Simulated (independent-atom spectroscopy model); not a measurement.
Calculated for a thin film: kinematic factor at the mean atomic weight, Rutherford cross section in the laboratory frame with L'Ecuyer screening, area = atoms × cross section. Energy loss, isotope splitting and nuclear resonances are left out, resolution is ideal, and atoms about as light as the ion give no peak. Conditions: 2 MeV ⁴He ions, scattering angle 170°.

Question: Which composition gives this spectrum?

```
energy (keV)  relative intensity
        1557                16.8
        1749               100.0
        1781                62.7
```

In this model the signal per atom, relative to the largest, is 0.268 for the peak at 1557, 0.798 for the peak at 1749, 1.00 for the peak at 1781.

A. BaCuSn₂
B. Ba₂Cu₂Sn
C. BaCu₉Sn₄
D. Ba₂Cu₃Sn₃

Answer: A. Assignments: 1557 Cu, 1749 Sn, 1781 Ba. Intensity over signal per atom gives Cu 16.8/0.268 ≈ 63, Sn 100.0/0.798 ≈ 130, Ba 62.7/1.00 ≈ 63, in the ratio 1 : 2 : 1.
